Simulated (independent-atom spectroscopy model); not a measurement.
## Data sheet for Bi₂WO₆ from an independent-atom model

Density 9.291 g/cm³ (from a DFT-relaxed cell); formula mass 698 g/mol; mass fractions Bi 59.9 %, W 26.4 %, O 13.8 %.

**Electron backscattering and penetration.** Monte Carlo simulation with 6000 electron tracks, free-atom Dirac elastic cross sections and the Joy-Luo stopping power; no straggling, secondaries or channelling.

Beam tilt 60° from the normal.

```tsv
beam (keV)	backscatter coefficient	mean exit energy / beam energy	depth holding 99 % of tracks (nm)	median deposition depth (nm)	radius holding 90 % of exits (nm)
15	0.60	0.82	620	160	340
20	0.59	0.82	960	250	540
25	0.60	0.83	1300	360	740
```

**Microprobe k-ratios.** Simulated microprobe data: single-scattering Monte Carlo (8000 tracks, Dirac elastic cross sections, Joy-Luo stopping), k-ratios against notional pure-element standards, absorption on the way out, no fluorescence or Coster-Kronig feeding. H to Be give no line. Absorption of lines under 1 keV comes from tables that are poor there, so their k-ratios are uncertain by tens of per cent; lines near an edge of the matrix are ill-defined too.

Beam 10 keV at normal incidence, take-off angle 52.5°.

```
 line  mass share (%)  k-ratio  k / mass fraction  escaping fraction  mean depth (nm)
Bi Mα            59.9    0.515               0.86               0.87               95
 W Mα            26.4    0.236               0.90               0.85              100
 O Kα            13.8    0.103               0.75               0.41              110
```

Time and hardware: of two timed runs behind this (inputs of 18 atoms), the shorter took 1.4 s of wall time and the longer 3.6 s, on one thread of Intel Xeon at 2.6 GHz. The hosts were shared, so the times are rough.
